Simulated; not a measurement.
## fluorite-structured TbSe2

Level of theory: DFT, PBE, scalar-relativistic, collinear spin; plane waves to 420 eV with PAW datasets, Γ-centred 10×10×10 mesh, 0.05 eV Gaussian smearing; PAW files: the program's generated set soft_2.

```xyz
3
Lattice="0.0000 3.4202 3.4202 3.4202 0.0000 3.4202 3.4202 3.4202 0.0000" Properties=species:S:1:pos:R:3 pbc="T T T"
Tb    0.0000    0.0000    0.0000
Se    1.7101    1.7101    1.7101
Se    5.1302    5.1302    5.1302
```

The start was a prototype's sites filled with these elements, not a measured cell.

Magnetic state: ferromagnetic, site spin moments Tb 5.91 μB.

Task: Which orbitals carry the states at the Fermi level, and how many states are there?

Result: Within 0.1 eV of it: Tb 4f 62 %, Se 4p 33 % (shares among the projected shells; no valence p shell of Tb is among them). The density of states at the Fermi level is about 4.5 states/eV per cell, averaged over 0.3 eV.

Density of states (tetrahedra, averaged over 0.5 eV; states/eV per cell of 3 atoms; energy in eV from the Fermi level; projections on Löwdin-orthogonalised atomic orbitals, summed over sites):

```
    E  total  Se 4p  Tb 4f down  Tb 4f up  Tb 5d up  Tb 5d down
-4.60    5.2    0.2         0.0       5.0       0.0         0.0
-4.10    7.8    0.6         0.0       6.9       0.1         0.1
-3.60    3.6    1.3         0.0       1.9       0.2         0.1
-3.10    5.0    3.8         0.0       0.1       0.5         0.5
-2.60    3.2    2.4         0.0       0.0       0.3         0.3
-2.10    1.3    1.0         0.0       0.0       0.1         0.1
-1.60    2.4    1.9         0.1       0.0       0.1         0.1
-1.10    2.5    2.0         0.2       0.0       0.1         0.1
-0.60    4.0    2.7         0.8       0.0       0.3         0.1
-0.10    4.1    1.8         2.0       0.0       0.1         0.1
 0.40    9.0    0.8         7.9       0.0       0.0         0.1
 0.90    3.6    0.7         2.8       0.0       0.0         0.0
 1.40    0.2    0.1         0.0       0.0       0.0         0.0
 1.90    0.0    0.0         0.0       0.0       0.0         0.0
 2.40    0.4    0.0         0.0       0.0       0.3         0.0
 2.90    2.7    0.2         0.0       0.0       2.0         0.3
 3.40    3.4    0.2         0.0       0.0       1.2         1.7
 3.90    1.7    0.1         0.0       0.0       0.1         1.3
 4.40    2.0    0.2         0.0       0.0       1.1         0.1
 4.90    3.0    0.4         0.0       0.0       0.7         1.1
 5.40    2.6    0.6         0.0       0.0       0.8         0.7
 5.90    2.6    0.6         0.0       0.0       0.6         0.7
```

Without a U the open 4f shell is pinned at the Fermi level, an artefact: in the real crystal it splits into occupied and empty levels away from it, and its large orbital moment is missing here. Spin–orbit coupling, which matters for such heavy elements, is left out. The run wasn't fully tested for a lower electronic state. The order of the orbitals lowers the symmetry, along an axis that is one of several equivalent ones. Site moments are of spin, integrated over atomic spheres. Only parallel moments were tried, so the real magnetic order may be another.

A lower state of the open shells can't be excluded, and forces and pressures are less sure for it.

Cost: the run behind this (3 atoms in its input, 2 SCF iterations) took 42 s of wall time on 2 threads of Arm Neoverse V1, with a peak memory of 0.78 GiB. The command was `dft run input.yaml --threads 2 --pin off --max-ram 2662MiB --backend cpu --events-out ev --progress --plain --runs-dir out`. The host was shared, so the time is rough. The program was a development build.
